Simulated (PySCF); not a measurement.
A molecule has these computed properties:

- mean static polarisability (PBE/def2-TZVPD, PySCF; gas phase, geometry B3LYP-D3(BJ)/def2-SVP): 83.4 bohr³
- highest occupied level (PBE/def2-TZVPD, PySCF; gas phase, geometry B3LYP-D3(BJ)/def2-SVP): -12.40 eV
- mean static polarisability (B3LYP/def2-TZVPD, PySCF; gas phase, geometry B3LYP-D3(BJ)/def2-SVP): 82.3 bohr³
- highest occupied level (B3LYP/def2-TZVPD, PySCF; gas phase, geometry B3LYP-D3(BJ)/def2-SVP): -13.35 eV
- orbital gap (PBE/def2-TZVPD, PySCF; gas phase, geometry B3LYP-D3(BJ)/def2-SVP): 1.99 eV
- orbital gap (B3LYP/def2-TZVPD, PySCF; gas phase, geometry B3LYP-D3(BJ)/def2-SVP): 3.28 eV

Identify it.
(A) BiBr2+ (SMILES [Br][Bi+][Br])
(B) HBrMg (SMILES [MgH][Br])
(C) BiF2 (SMILES [F][Bi][F], multiplicity 2)
(D) H2AlBr (SMILES [AlH2][Br])

A, BiBr2+ (SMILES [Br][Bi+][Br]). The others differ: H2AlBr (SMILES [AlH2][Br]) has orbital gap 6.07 eV (B3LYP/def2-TZVPD, PySCF; gas phase, geometry B3LYP-D3(BJ)/def2-TZVP) and highest occupied level -8.05 eV (B3LYP/def2-TZVPD, PySCF; gas phase, geometry B3LYP-D3(BJ)/def2-TZVP); HBrMg (SMILES [MgH][Br]) has orbital gap 6.54 eV (B3LYP/def2-TZVPD, PySCF; gas phase, geometry B3LYP-D3(BJ)/def2-TZVP) and highest occupied level -7.91 eV (B3LYP/def2-TZVPD, PySCF; gas phase, geometry B3LYP-D3(BJ)/def2-TZVP); BiF2 (SMILES [F][Bi][F], multiplicity 2) has mean static polarisability 43.5 bohr³ (B3LYP/def2-TZVPD, PySCF; gas phase, geometry B3LYP-D3(BJ)/def2-TZVP) and mean static polarisability 45.9 bohr³ (PBE/def2-TZVPD, PySCF; gas phase, geometry B3LYP-D3(BJ)/def2-TZVP).
